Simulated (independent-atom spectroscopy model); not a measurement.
**X-ray reflectivity of Bi₂Se₃ / Hf / SnO₂ / Si**

Model calculation of the specular X-ray reflectivity by Parratt recursion with Névot-Croce roughness and Henke factors; no beam divergence or background; θ is the grazing angle of incidence, not 2θ. Photon energy 8047.8 eV; layers from the top.

| layer | density (g/cm³) | thickness (nm) | roughness of its top (nm) |
| --- | --- | --- | --- |
| Bi₂Se₃ | 6.38 | 38.1 | 0.14 |
| Hf | 11.92 | 3.25 | 0.19 |
| SnO₂ | 6.5 | 12.8 | 0.9 |
| Si | 2.33 | substrate | 0.97 |

| θ (°) | log₁₀ R |
| --- | --- |
| 0.07 | -0.02 |
| 0.09 | -0.02 |
| 0.11 | -0.03 |
| 0.13 | -0.03 |
| 0.15 | -0.04 |
| 0.17 | -0.05 |
| 0.19 | -0.05 |
| 0.21 | -0.06 |
| 0.23 | -0.07 |
| 0.25 | -0.09 |
| 0.27 | -0.11 |
| 0.29 | -0.14 |
| 0.31 | -0.21 |
| 0.33 | -0.43 |
| 0.35 | -0.58 |
| 0.37 | -0.98 |
| 0.39 | -1.10 |
| 0.41 | -0.96 |
| 0.43 | -1.32 |
| 0.45 | -2.02 |
| 0.47 | -1.47 |
| 0.49 | -1.17 |
| 0.51 | -1.48 |
| 0.53 | -4.53 |
| 0.55 | -1.62 |
| 0.57 | -1.42 |
| 0.59 | -1.74 |
| 0.61 | -2.83 |
| 0.63 | -2.55 |
| 0.65 | -2.02 |
| 0.67 | -1.87 |
| 0.69 | -2.00 |
| 0.71 | -2.67 |
| 0.73 | -3.05 |
| 0.75 | -2.09 |
| 0.77 | -1.93 |
| 0.79 | -2.20 |
| 0.81 | -3.30 |
| 0.83 | -2.92 |
| 0.85 | -2.36 |

The reflectivity stays below one half from 0.33° on. Away from its ends the grid shows 6 minima deeper than 0.02 in log₁₀ R, and log₁₀ R is -2.4 at 0.85°.
